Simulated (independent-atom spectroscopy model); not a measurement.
Simulated: angle-resolved photoelectron peak ratio of a uniform film on a substrate, with effective attenuation lengths from TPP-2M inelastic mean free paths (nominal band gaps) corrected for elastic scattering by the single-scattering albedo, Dirac-Hartree-Slater cross sections, magic-angle geometry in the dipole approximation. Angles are from the surface normal. Film NiO (6.42 g/cm³) on Al₂O₃ (3.95 g/cm³), photon energy 1486.7 eV, peaks Ni 2p3/2 (film) and Al 2s (substrate).

Attenuation lengths: 1.03 nm for the film peak in the film, 1.99 nm for the substrate peak in the film and 2.81 nm in the substrate.

Question: The model is R = R∞·[1 − exp(−d/(L_f cos θ))]/exp(−d/(L_s cos θ)), with L_f and L_s the lengths of the film and substrate peaks in the film, and R∞ = 7.643 the ratio of the two bulk signals. How thick is the film?

| emission angle (°) | film/substrate ratio |
| --- | --- |
| 0 | 23.0 |
| 10 | 23.5 |
| 20 | 25.2 |
| 30 | 28.6 |
| 40 | 35.0 |
| 45 | 40.4 |
| 50 | 48.4 |
| 55 | 61.2 |

Answer: d = 2.4 nm. At normal emission 1 − exp(−d/L_f) = 0.902 and exp(−d/L_s) = 0.300, which gives R ≈ 23.0.
